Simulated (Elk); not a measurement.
## Run record: optical spectra of CaPb (P4/mmm)

Computed with LDA, all-electron APW+lo in Elk 11.2.3 with local patches, scalar-relativistic; not a measurement.

The structure is one entry of a database and needn't be the stable phase.

The folder already holds the converged ground state and the states on this k mesh.

The species files are Elk's own with the sphere radii set to Pb 2.8, Ca 2.4 bohr, and with local orbitals added for empty shells (Ca d).

Command line:

```sh
OMP_NUM_THREADS=1 elk
```

elk.in:

```
tasks
  121

xctype
  3

rgkmax
  7.5

gmaxvr
  14.0

lmaxapw
  9

lmaxo
  7

lmaxi
  2

nrmtscf
  1.5

lradstp
  4

nempty
  20

epspot
  1e-06

epsengy
  0.0001

maxscl
  150

swidth
  0.004

lorbcnd
  .true.

nxlo
  3

intraband
  .true.

sppath
  './'

avec
  6.73996446032 0.00000000000 0.00000000000
  0.00000000000 6.73996446032 0.00000000000
  0.00000000000 0.00000000000 8.74473011055

atoms
  2
  'Ca.in'
  1
  0.000000000000 0.000000000000 0.000000000000   0.000 0.000 0.000
  'Pb.in'
  1
  0.500000000000 0.500000000000 0.500000000000   0.000 0.000 0.000

ngridk
  12 12 12

wplot
  125 100 0
  0.007350 0.926083

optcomp
  1 1
  2 2
  3 3
```

Output (shortened where marked):

```
| Elk code version 11.2.3 started |

| Current task : 121 |

Info(dielectric):
 dielectric tensor written to EPSILON_ij.OUT
 optical conductivity written to SIGMA_ij.OUT
 plasma frequency written to PLASMA_ij.OUT
 for components
  i = 1, j = 1
  i = 2, j = 2
  i = 3, j = 3

| Elk code stopped |
```

The tasks finished; they iterate nothing.

Dielectric function:

Independent-particle optical response of a crystal from Kohn-Sham bands on the k mesh, Lorentzian lines, Drude term, no local fields or excitons; Cartesian axes as in the input.

* Line width: 0.1088 eV
* Further gaussian width: 0.3 eV

```tsv
photon energy (eV)	dielectric real xx	dielectric imag xx	dielectric real zz	dielectric imag zz
0.4	-228.9	113.7	-34.42	31.65
0.8	-65.57	36.18	3.965	21.77
1.2	-29.87	14.1	4.786	19.13
1.6	-13.95	8.273	4.712	16.01
2	-6.306	7.471	3.453	15.12
2.4	-3.2	8.226	2.012	13.13
2.8	-2.69	8.635	2.329	12.13
3.2	-2.902	7.929	1.495	12.69
3.6	-2.751	7.046	-0.715	12.48
4	-2.729	6.376	-2.868	11.05
4.4	-2.827	5.661	-4.275	8.922
4.8	-3.023	4.907	-4.504	6.509
5.2	-3.043	3.917	-3.863	4.852
5.6	-2.689	2.938	-3.097	3.913
6	-2.112	2.384	-2.64	3.525
6.4	-1.66	2.166	-2.487	3.157
6.8	-1.424	2.04	-2.418	2.668
7.2	-1.368	1.893	-2.288	2.081
7.6	-1.351	1.636	-1.964	1.62
8	-1.192	1.323	-1.675	1.399
8.4	-1.09	1.035	-1.542	1.069
8.8	-0.775	0.664	-1.211	0.707
9.2	-0.341	0.635	-0.841	0.58
9.6	-0.233	0.802	-0.598	0.543
10	-0.29	0.694	-0.427	0.502
10.4	-0.098	0.522	-0.289	0.458
10.8	0.079	0.551	-0.16	0.395
11.2	0.103	0.555	-0.017	0.356
11.6	0.152	0.489	0.089	0.358
12	0.217	0.454	0.133	0.35
12.4	0.264	0.398	0.183	0.275
12.8	0.333	0.343	0.297	0.209
13.2	0.407	0.3	0.395	0.188
13.6	0.48	0.278	0.47	0.163
14	0.518	0.264	0.556	0.139
14.4	0.557	0.209	0.634	0.13
14.8	0.634	0.151	0.707	0.12
15.2	0.731	0.12	0.786	0.115
15.6	0.826	0.121	0.869	0.122
16	0.908	0.136	0.952	0.146
16.4	0.984	0.178	1.024	0.21
16.8	1.013	0.238	1.025	0.287
17.2	1.018	0.256	1.008	0.285
17.6	1.033	0.27	1.043	0.284
18	1.034	0.269	1.069	0.316
18.4	1.05	0.255	1.056	0.352
18.8	1.073	0.244	1.013	0.354
19.2	1.094	0.22	0.984	0.293
19.6	1.14	0.177	1.017	0.204
20	1.228	0.155	1.109	0.148
20.4	1.316	0.173	1.208	0.14
20.8	1.393	0.201	1.299	0.154
21.2	1.479	0.241	1.395	0.19
21.6	1.558	0.316	1.471	0.262
22	1.614	0.389	1.514	0.329
22.4	1.688	0.467	1.556	0.387
22.8	1.779	0.583	1.597	0.432
23.2	1.847	0.816	1.68	0.475
23.6	1.687	1.066	1.787	0.587
24	1.529	1.07	1.881	0.743
24.4	1.571	1.12	1.963	0.979
24.8	1.578	1.301	1.983	1.256
```

### Optical constants

Normal incidence from vacuum, light polarised along x.

- Line width: 0.1088 eV
- Further gaussian width: 0.3 eV

```
photon energy (eV)  refractive index  extinction  reflectivity  loss function  absorption (×10⁵ cm⁻¹)
               1.2             1.257       5.608        0.8624         0.0129                   6.821
               2.4             1.677       2.452         0.491         0.1056                   5.965
               3.6             1.551       2.271        0.4681         0.1232                   8.286
               4.8             1.171       2.096        0.4857         0.1477                    10.2
                 6             0.732       1.627        0.4814          0.235                   9.897
               7.2             0.696       1.361        0.4114          0.347                   9.931
               8.4             0.455       1.139        0.4672         0.4579                   9.696
               9.6             0.549       0.731        0.2515          1.151                   7.108
              10.8             0.564       0.489        0.1598          1.778                   5.348
                12               0.6       0.378         0.112          1.793                   4.597
              13.2             0.675       0.222        0.0542          1.174                   2.969
              14.4             0.759       0.138        0.0247         0.5899                    2.01
              15.6             0.911       0.066        0.0034         0.1737                   1.049
              16.8             1.013       0.117        0.0034         0.2198                   1.998
                18             1.025       0.131        0.0043         0.2357                   2.395
              19.2             1.051       0.105        0.0032         0.1769                   2.039
              20.4              1.15       0.075        0.0061         0.0983                   1.557
              21.6             1.255       0.126        0.0158          0.125                   2.756
              22.8             1.351       0.216        0.0304         0.1663                   4.982
                24             1.303       0.411        0.0476         0.3072                   9.987
```

**Optical peaks**

A zero of eps1 gives a sharp plasmon only where eps2 is small.

* Window top: 25 eV
* Line width: 0.1088 eV
* Further gaussian width: 0.3 eV
* ε₁ rises through zero at x: 10.58 eV
* ε₂ there x: 0.52
* ε₁ rises through zero at z: 0.67, 11.25 eV
* ε₂ there z: 22.5, 0.36
* Plasma energy (x, y, z): 6.376, 6.376, 3.291 eV
* Reflectivity at 1 eV, x-polarised: 0.8783
* Reflectivity at 2 eV, x-polarised: 0.6071
* Reflectivity at 3 eV, x-polarised: 0.4791

Caveats: no spin-orbit coupling on heavy atoms; this read-out of Elk was held against a second program or published values on a few crystals only; settings unsound, results are not properties of the crystal; spectra summed at the mesh points alone.

Cost: 14 s on 1 thread of Arm Neoverse V2 (shared host), peak memory 0.05 GiB.
